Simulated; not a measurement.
Here is the system:

SnF$_{4}$:
```cif
data_F8Sn2
_chemical_formula_sum 'Sn2 F8'
_space_group_name_H-M_alt 'I4/mmm'
_space_group_IT_number 139
_space_group_name_Hall '-I 4 2'
_cell_length_a 4.04133
_cell_length_b 4.04133
_cell_length_c 7.56780
_cell_angle_alpha 90.000
_cell_angle_beta 90.000
_cell_angle_gamma 90.000
loop_
_atom_site_label
_atom_site_type_symbol
_atom_site_symmetry_multiplicity
_atom_site_Wyckoff_symbol
_atom_site_fract_x
_atom_site_fract_y
_atom_site_fract_z
_atom_site_occupancy
Sn1 Sn 2 a 0.00000 0.00000 0.00000 1
F1 F 4 e 0.00000 0.00000 0.24873 1
F2 F 4 c 0.00000 0.50000 0.00000 1
```
(The calculation used a cell of 5 atoms; values per cell refer to that cell.)

This is the LDA-relaxed structure.

Problem. All from DFT-LDA with PAW potentials, unless another level is named. Estimate the Born charges (a third of the trace).

Solution. Sn +4.08, F -1.19 to -0.85 e.

Problem. And the electronic dielectric constant ε∞ (DFPT)?

Solution. 2.58 (xx = yy), 2.58 (zz).

Problem. Give the static dielectric constant ε0 (ions relaxed, cell fixed).

Solution. 11.6 (xx = yy), 4.34 (zz).

The workflow started from a Materials Project entry (that database holds measured and hypothetical structures alike); the Crystallography Open Database files this formula in space group No. 139, but the cells were not matched. Its standing as an ambient phase is unchecked. The cell was relaxed with LDA under the symmetry of its start; phonons on a q-mesh show no instability. A crystal of weakly bound layers computed without a dispersion correction: the cell and the soft elastic constants depend strongly on that. Scalar-relativistic: spin–orbit coupling is off unless named, which matters more the heavier the elements.

Potentials: the later of the program's two PAW sets.
